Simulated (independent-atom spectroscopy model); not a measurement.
## LuB₂Ru: ion backscattering

Material: LuB₂Ru, density 10.359 g/cm³ (from a cell in the Crystallography Open Database). Simulated ion backscattering from a thin film (Rutherford cross sections with L'Ecuyer screening, mean atomic weights, no energy loss or resonances); ideal resolution, and atoms about as light as the ion give no peak.

Conditions: 2 MeV ⁴He ions, scattering angle 170°.

```tsv
energy (keV)	assignment	relative intensity	kinematic factor	cross section (b/sr)
427	B	0.75	0.2136	0.0246
1709	Ru	38.6	0.8545	2.52
1826	Lu	100.0	0.9132	6.53
```

Question: How do the shares of the listed intensity compare with the atomic fractions?

Answer: Lu: 71.8 % of the intensity, 25.0 % of the atoms; Ru: 27.7 % of the intensity, 25.0 % of the atoms; B: 0.5 % of the intensity, 50.0 % of the atoms. The Rutherford cross section grows roughly as Z².
